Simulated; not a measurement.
LaN (rock salt, Fm-3m), r²SCAN (plane waves, PAW), all energies at zero smearing, with the estimated change up to a 700 eV cutoff added, with one set of potentials and settings (totals compare only within such a set). Cell of 2 atoms (1 La, 1 N): -6652.531 eV.

```tsv
element	reference phase	E (eV/atom)
La	P6_3/mmc, 4 atoms in the cell	-6264.6784
N	Pa-3, 8 atoms in the cell	-384.8315
```

Formation energy per atom, worked out: (-6652.531 − 1×(-6264.6784) − 1×(-384.8315))/2 = -1.511 eV/atom (-146 kJ per mol of atoms), at 0 K, without zero-point energy or fitted corrections.

The start of the workflow was typed in or built on a structure type; the Crystallography Open Database files this formula in space group No. 225, but the cells were not matched. Whether it is the stable phase at ambient conditions was not checked. The r²SCAN relaxation kept the symmetry of its start; its stability against distortions is not shown here. The references are the lowest solids computed at this level, not always the standard phases (solids in place of the gases). Spin–orbit coupling is left out wherever it is not named.

Potentials: the later of the program's two PAW sets.
